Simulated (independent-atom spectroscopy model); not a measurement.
**X-ray reflectivity of MgO / Au / Cu / SiO₂**

Calculated: specular X-ray reflectivity by Parratt recursion with Névot-Croce roughness and Henke factors; no beam divergence or background; θ is the grazing angle of incidence, not 2θ. Photon energy 17479.3 eV; layers from the top.

```
layer  density (g/cm³)  thickness (nm)  roughness of its top (nm)
  MgO             3.36            3.74                       0.99
   Au            19.28            15.3                       0.45
   Cu             7.98            37.3                       0.45
 SiO₂              2.2       substrate                       0.63
```

```tsv
θ (°)	log₁₀ R
0.06	-0.01
0.07	-0.01
0.08	-0.01
0.09	-0.02
0.1	-0.02
0.11	-0.02
0.12	-0.03
0.13	-0.03
0.14	-0.04
0.15	-0.04
0.16	-0.05
0.17	-0.06
0.18	-0.07
0.19	-0.09
0.2	-0.10
0.21	-0.12
0.22	-0.15
0.23	-0.19
0.24	-0.24
0.25	-0.32
0.26	-0.45
0.27	-0.64
0.28	-0.96
0.29	-1.27
0.3	-1.27
0.31	-1.30
0.32	-1.21
0.33	-1.25
0.34	-1.51
0.35	-1.69
0.36	-1.87
0.37	-2.44
0.38	-2.24
0.39	-1.98
0.4	-2.03
0.41	-1.89
0.42	-1.76
0.43	-1.88
0.44	-2.13
0.45	-2.19
0.46	-2.33
0.47	-2.90
0.48	-2.90
0.49	-2.57
0.5	-2.62
0.51	-2.50
0.52	-2.27
0.53	-2.28
0.54	-2.48
0.55	-2.56
```

The reflectivity stays below one half from 0.25° on. Away from its ends the grid shows 5 minima deeper than 0.02 in log₁₀ R, and log₁₀ R is -2.6 at 0.55°. Above the critical angle this step would barely resolve the fastest fringes.
